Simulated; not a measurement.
Energies of structures of Re at several levels, each column relative to the first row (P6₃/mmc, hP2, hcp (Mg type)), in eV/atom. Geometries are relaxed with PBEsol (plane waves to 420 eV, PAW, scalar-relativistic) unless a column says relaxed; all runs are the program, PAW (cutoffs: r2SCAN on this geometry 500 eV). Columns compare only within themselves.

| structure | PBEsol | r2SCAN on this geometry |
|---|---|---|
| P6₃/mmc, hP2, hcp (Mg type) | 0.00 | 0.00 |
| Fm-3m, cF4, fcc (Cu type) | +0.07 | … |
| Im-3m, cI2, bcc (W type) | +0.32 | … |
| Fd-3m, cF8, diamond type | +1.81 | … |

What belongs in the gaps?


- Fm-3m, cF4, fcc (Cu type), r2SCAN on this geometry: +0.06
- Im-3m, cI2, bcc (W type), r2SCAN on this geometry: +0.27
- Fd-3m, cF8, diamond type, r2SCAN on this geometry: +1.62

At r2SCAN on this geometry the lowest of those computed is still P6₃/mmc, hP2, hcp (Mg type).

Each run could gain symmetry but not lose that of its start, so entries can be saddle points. From databases, or of a type measured for this composition: P6₃/mmc, hP2, hcp (Mg type); Fm-3m, cF4, fcc (Cu type); the others are generated cells (placed on structure types, drawn at random, substituted or restacked) that were not matched to a known phase here. Static energies at zero pressure. The runs use different k-meshes, so differences are rounded accordingly. No spin polarisation in the result.
